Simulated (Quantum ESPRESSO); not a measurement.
# Quadrupole interaction in K2GeF6 (changed cell)

```yaml
crystal:
  lattice:
    - [5.60579, 0.00000, 0.00000]
    - [-2.80290, 4.85476, 0.00000]
    - [0.00000, 0.00000, 4.60766]
  atoms:
    - { symbol: K, position: [0.33333, 0.66667, 0.69244] }
    - { symbol: K, position: [0.66667, 0.33333, 0.30756] }
    - { symbol: Ge, position: [0.00000, 0.00000, 0.00000] }
    - { symbol: F, position: [0.84538, 0.15462, 0.78006] }
    - { symbol: F, position: [0.15462, 0.84538, 0.21994] }
    - { symbol: F, position: [0.84538, 0.69076, 0.78006] }
    - { symbol: F, position: [0.15462, 0.30924, 0.21994] }
    - { symbol: F, position: [0.30924, 0.15462, 0.78006] }
    - { symbol: F, position: [0.69076, 0.84538, 0.21994] }
```
The cell was made here from a computed Materials Project entry: K1 and its equivalents moved by 0.04 Å along (0.00, 0.00, -1.00), space group kept. The parent is K2GeF6 in P-3m1; whether this form has been observed was not checked. Stability against distortions was not tested.

Principal values are ordered |Vxx| ≤ |Vyy| ≤ |Vzz|, η = (Vxx − Vyy)/Vzz, and C_Q = eQVzz/h is given by its size. Cores are frozen. Against all-electron runs on small test molecules, this scheme's |Vzz| missed by +10 % on K, −6 to +4 % (−29 % in KF) on F. Ge had no test against all-electron runs.

Quadrupole moments taken as inputs (sizes, barn, from the tables of PySCF and pymatgen): ³⁹K 0.0585, ⁷³Ge 0.196.

Question: What do the calculations give at each independent site (field gradients by the PAW reconstruction of the field gradient on a scalar-relativistic PBE ground state (a modified build of Quantum ESPRESSO, JTH datasets), 22.5 Ha, k-mesh 5×5×5 through Γ)?

Answer: 
```json
[
 {"site": "K (atoms 1, 2)", "site symmetry": "3m", "Vzz (a.u.)": "0.027", "η_Q": "0.00", "∣C_Q∣ (MHz)": "0.37 (³⁹K)"},
 {"site": "Ge (atom 3)", "site symmetry": "-3m", "Vzz (a.u.)": "0.106", "η_Q": "0.00", "∣C_Q∣ (MHz)": "4.89 (⁷³Ge)"},
 {"site": "F (atoms 4, 5, 6, 7, 8, 9)", "site symmetry": "m", "Vzz (a.u.)": "1.412", "η_Q": "0.11", "∣C_Q∣ (MHz)": "–"}
]
```
